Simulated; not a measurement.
BaO:
```
BaO
1.0
    0.00000     2.77200     2.77200
    2.77200     0.00000     2.77200
    2.77200     2.77200     0.00000
Ba O
1 1
Cartesian
  0.00000   0.00000   0.00000
  2.77200   2.77200   2.77200
```

Relaxed with r²SCAN.

Question: Decompose the optical modes at the zone centre into irreducible representations, and say which are infrared and Raman allowed.

Answer: Point group m-3m: Γ_opt = T1u. Infrared: T1u. Raman: none.

Question: Assign frequencies (DFPT, r²SCAN in a plane-wave PAW code; without the LO–TO term).

Answer: T1u 103 cm⁻¹.

Space group Fm-3m (rock salt). Symmetry was held in the r²SCAN relaxation; phonons on a q-mesh show no instability. Spin–orbit coupling is left out wherever it is not named.

Potentials: the later of the program's two PAW sets.
